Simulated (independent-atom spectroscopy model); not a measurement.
Simulated: specular X-ray reflectivity by Parratt recursion with Névot-Croce roughness and Henke factors; no beam divergence or background; θ is the grazing angle of incidence, not 2θ. Photon energy 8047.8 eV (λ = 1.5406 Å).

Task: A film of MgO lies on Al₂O₃ (density 3.95 g/cm³, roughness 0.93 nm). What thickness, density and surface roughness give this curve?

| θ (°) | log₁₀ R |
| --- | --- |
| 0.08 | 0.00 |
| 0.11 | 0.00 |
| 0.14 | -0.01 |
| 0.17 | -0.01 |
| 0.2 | -0.01 |
| 0.23 | -0.02 |
| 0.26 | -0.03 |
| 0.29 | -0.48 |
| 0.32 | -0.98 |
| 0.35 | -1.59 |
| 0.38 | -1.46 |
| 0.41 | -1.66 |
| 0.44 | -2.08 |
| 0.47 | -2.17 |
| 0.5 | -2.11 |
| 0.53 | -2.28 |
| 0.56 | -2.59 |
| 0.59 | -2.70 |
| 0.62 | -2.63 |
| 0.65 | -2.71 |
| 0.68 | -2.95 |
| 0.71 | -3.14 |
| 0.74 | -3.10 |
| 0.77 | -3.09 |
| 0.8 | -3.24 |
| 0.83 | -3.47 |
| 0.86 | -3.53 |
| 0.89 | -3.48 |
| 0.92 | -3.53 |
| 0.95 | -3.71 |
| 0.98 | -3.88 |
| 1.01 | -3.88 |
| 1.04 | -3.86 |
| 1.07 | -3.95 |
| 1.1 | -4.13 |
| 1.13 | -4.24 |
| 1.16 | -4.22 |
| 1.19 | -4.23 |
| 1.22 | -4.35 |
| 1.25 | -4.51 |
| 1.28 | -4.57 |
| 1.31 | -4.56 |
| 1.34 | -4.60 |
| 1.37 | -4.73 |
| 1.4 | -4.86 |
| 1.43 | -4.90 |
| 1.46 | -4.90 |
| 1.49 | -4.97 |
| 1.52 | -5.10 |
| 1.55 | -5.20 |

Result: The curve was made with thickness 30.4 nm, density 3.39 g/cm³ and roughness 0.66 nm. In a fit the fringe spacing fixes the thickness, the fringe contrast the density (the film is lighter than the substrate, whose critical angle can dominate), and the decay at high angle the roughness. Three successive clear minima on this grid, from 0.71° to 0.98°, give λ/(2Δsin θ) ≈ 33 nm without a refraction correction.
